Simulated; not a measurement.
# How far is this BaSi₆Ge₂ from the hull?

Method: DFT PBE, scalar-relativistic, plane waves, PAW. All cells share a 420 eV cutoff and Γ-centred k meshes spaced at most about 0.3 Å⁻¹ (about 0.25 or finer for metals, 2π included). No spin polarisation.

The zero of energy is the elements' standard structures at the same level; no fitted shifts are applied.

Temperature and zero-point effects are left out.

The competitors are the elements and 18 reference phases of this chemical system (from databases or known types, among them Ba2Ge, Ba2Si, Ba3Ge4, Ba3Ge5, Ba3Si4, Ba5Ge3, Ba5Si3, BaGe), relaxed at the same level; some compounds that the Crystallography Open Database lists (Ba3Si23, Ba4Si23, Ba7Ge39, BaSi23) aren't among them, so the margin is a lower bound.

The candidate was reached from: 3-, 4-connected net, elements by coordination, guests in its cages, changed on relaxing.

Space group Cmmm (No. 65). a = 6.428 Å, b = 9.480 Å, c = 6.621 Å, α = 90.00°, β = 90.00°, γ = 90.00°
```tsv
atom	site	symmetry	x	y	z
Ba	2c	mmm	0.5000	0.0000	0.5000
Si	8m	..2	0.2500	0.7500	0.7427
Si	4j	m2m	0.5000	0.3637	0.5000
Ge	4i	m2m	0.5000	0.8621	0.0000
```

Q: Into what would it decompose?

A: Its formation energy is 0.149 eV/atom. The lowest competing mixture at this composition is this:

| phase | space group | source | share of atoms | ΔE_f (eV/atom) |
| --- | --- | --- | --- | --- |
| Si | - | element | 0.6667 | -0.0007 |
| BaGe2 | Pnma (No. 62) | Materials Project | 0.3333 | -0.551 |

The lowest database cell of Si (-0.0007) lies slightly below the reference, hence the non-zero entry.

The mixture lies at -0.184 eV/atom, and the candidate lies at least 0.33 eV/atom above it. The candidate matches no cell in the subsets of the Crystallography Open Database and the Materials Project at hand. A phase this far over the hull is unlikely to be made. It holds Si–Si nets (shortest 2.52 Å) and Ge–Ge pairs (shortest 2.61 Å).
